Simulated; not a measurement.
hypothetical SiC (space group P6_422)

```
CELL_PARAMETERS angstrom
      3.06571     0.00000     0.00000
     -1.53286     2.65499     0.00000
      0.00000     0.00000     7.03102
ATOMIC_POSITIONS crystal
  Si 0.00000 0.50000 0.33333
  Si 0.50000 0.50000 0.66667
  Si 0.50000 0.00000 0.00000
  C  0.00000 0.50000 0.83333
  C  0.50000 0.50000 0.16667
  C  0.50000 0.00000 0.50000
```

Two coordinates are scanned: the volume, and the ratio of the stretch along z (the conventional c axis) to the stretch across it. Atoms keep their fractional coordinates.

Computed with PBEsol (plane waves to 420 eV, PAW, scalar-relativistic). k mesh 12×12×5 (Γ-centred), Fermi-Dirac smearing 0.05 eV. Energies are smeared free energies. As the smearing reaches across the gap at some points, the response to shear is sensitive to the k mesh, so small differences along c/a are uncertain. SiC was placed on the given prototype; in this space group it isn't among the measured cells at hand, so it is a hypothetical phase, unless it forms under other conditions; the measured ambient cells at hand have space group No. 186 or 216. SiC was relaxed with its symmetry unable to fall. The relaxation of SiC began in P3_121 and ended in this group. ΔE is measured from the relaxed starting cell.

**Question.** Give the computed ΔE (meV/atom) at all points of the grid V/V₀ = 0.960, 0.980, 1.000, 1.020, 1.040 by (c/a)/(c/a)₀ = 0.880, 0.940, 1.000, 1.060, 1.120.

**Answer.** ΔE (meV/atom), with V/V₀ across and (c/a)/(c/a)₀ down:

```tsv
(c/a)/(c/a)₀ \ V/V₀	0.960	0.980	1.000	1.020	1.040
0.880	149	133	125	122	125
0.940	50	37	32	32	37
1.000	12	3	0	3	10
1.060	38	32	32	37	47
1.120	126	122	123	130	141
```

(A scan under strain: stresses follow from slopes of the energy per volume, elastic moduli from its curvatures.)
